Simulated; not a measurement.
Polymorphs of TiAu, each relaxed with DFT-r²SCAN with PAW potentials:

A: Pmma
a = 4.601 Å, b = 2.978 Å, c = 4.924 Å, α = 90.00°, β = 90.00°, γ = 90.00°

```json
[
 {"atom": "Ti", "site": "2e", "symmetry": "mm2", "x": "0.7500", "y": "0.0000", "z": "0.1808"},
 {"atom": "Au", "site": "2f", "symmetry": "mm2", "x": "0.2500", "y": "0.5000", "z": "0.3238"}
]
```

B: CsCl type (Pm-3m)
a = b = c = 3.2415 Å, α = β = γ = 90.00°

```tsv
atom	site	symmetry	x	y	z
Au	1a	m-3m	0.0000	0.0000	0.0000
Ti	1b	m-3m	0.5000	0.5000	0.5000
```

Put the candidates in order of energy per atom at 0 K, lowest first, for r²SCAN.

A (+0 meV/atom), B (+160 meV/atom)

Spin orders computed, not proven ground states: A ferromagnetic. B ran without spin polarisation, so a magnetic state of it, not tried here, could lie lower and narrow the 160 meV/atom. Standing as an ambient phase not checked: A; B. All cells were relaxed under the symmetry of their starts (and spin orders); stability against distortions was not tested throughout. Rows with no word on spin ran without spin polarisation. Scalar-relativistic: spin–orbit coupling is off unless named, which matters more the heavier the elements.

Energies hold the estimated change up to a 700 eV cutoff; steps of a few meV lie near the error of the meshes.

Potentials: the later of the program's two PAW sets.
